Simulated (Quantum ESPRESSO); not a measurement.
# How field gradients follow strain in Ca(BH$_{4}$)$_{2}$ (P-4)

```
CELL_PARAMETERS angstrom
      6.99263     0.00000     0.00000
      0.00000     6.99263     0.00000
      0.00000     0.00000     4.35050
ATOMIC_POSITIONS crystal
  Ca 0.50000 0.00000 0.24711
  Ca 0.00000 0.50000 0.75289
  B  0.20006 0.31487 0.25281
  B  0.31487 0.79994 0.74719
  B  0.79994 0.68513 0.25281
  B  0.68513 0.20006 0.74719
  H  0.37446 0.30242 0.24003
  H  0.30242 0.62554 0.75997
  H  0.62554 0.69758 0.24003
  H  0.69758 0.37446 0.75997
  H  0.13801 0.23830 0.48510
  H  0.23830 0.86199 0.51490
  H  0.86199 0.76170 0.48510
  H  0.76170 0.13801 0.51490
  H  0.17082 0.48840 0.25456
  H  0.48840 0.82918 0.74544
  H  0.82918 0.51160 0.25456
  H  0.51160 0.17082 0.74544
  H  0.12506 0.23763 0.03106
  H  0.23763 0.87494 0.96894
  H  0.87494 0.76237 0.03106
  H  0.76237 0.12506 0.96894
```
The cell comes from the Materials Project (a computed structure). It is Ca(BH4)2 in P-4; whether this form has been observed was not checked. Stability against distortions was not tested.

Isotropic strain: all lattice vectors are scaled together, so the volume changes by about three times as much; fractional positions kept.

Method: field gradients by a PBE PAW density (pw.x of a modified build of Quantum ESPRESSO, JTH datasets) with the all-electron reconstruction of Petrilli and co-workers, 30 Ha, k-mesh 3×3×5 through Γ. Values are those of the named site's first atom. Cores are frozen. Against all-electron runs on small test molecules, this scheme's |Vzz| missed by +19 % on B, −3 to +1 % on H. Ca had no test against all-electron runs.

```tsv
lattice scale factor	Vzz Ca (a.u.)	Vzz H1 (a.u.)	Vzz H2 (a.u.)	Vzz H3 (a.u.)	Vzz H4 (a.u.)
0.98	0.148	0.210	0.200	0.190	0.200
1	0.135	0.188	0.179	0.170	0.179
1.02	0.123	0.168	0.160	0.152	0.160
```
